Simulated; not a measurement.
A starting guess for Zn₄TeSeSO:

```xyz
8
Lattice="5.4183 0.0000 0.0000 0.0000 5.4294 0.0000 0.0000 0.0000 5.4412" Properties=species:S:1:pos:R:3 pbc="T T T"
Zn     4.0080     3.9014     3.8400
Zn     1.4103     1.5281     3.8400
Zn     1.4103     3.9014     1.6012
Zn     4.0080     1.5281     1.6012
O      2.7091     2.7147     2.7206
S      0.0000     0.0000     2.7206
Se     0.0000     2.7147     0.0000
Te     2.7091     0.0000     0.0000
```

Q: What pressure and largest force component does PBE (plane waves, PAW) find here?

A: 2.6 GPa and 0.22 eV/Å.

Q: Cell and atoms are relaxed under the start's symmetry. What changes?

A: The volume grows by 3.7 % and the energy changes by -7 meV/atom; space group P222. Structure at the end of this first relaxation, on a coarse k-mesh:
```xyz
8
Lattice="5.5223 0.0000 0.0000 0.0000 5.4974 0.0000 0.0000 0.0000 5.4698" Properties=species:S:1:pos:R:3 pbc="T T T"
Zn     4.0626     3.9537     3.8590
Zn     1.4597     1.5437     3.8590
Zn     1.4597     3.9537     1.6108
Zn     4.0626     1.5437     1.6108
O      2.7612     2.7487     2.7349
S      0.0000     0.0000     2.7349
Se     0.0000     2.7487     0.0000
Te     2.7612     0.0000     0.0000
```

The start of the workflow was typed in or built on a structure type; neither database checked (COD, Materials Project) lists it. Whether it is the stable phase at ambient conditions was not checked. The PBE relaxation kept the symmetry of its start; whether a distortion lowers the energy is not shown. Scalar-relativistic: spin–orbit coupling is off unless named, which matters more the heavier the elements.

Potentials: the earlier of the program's two PAW sets.
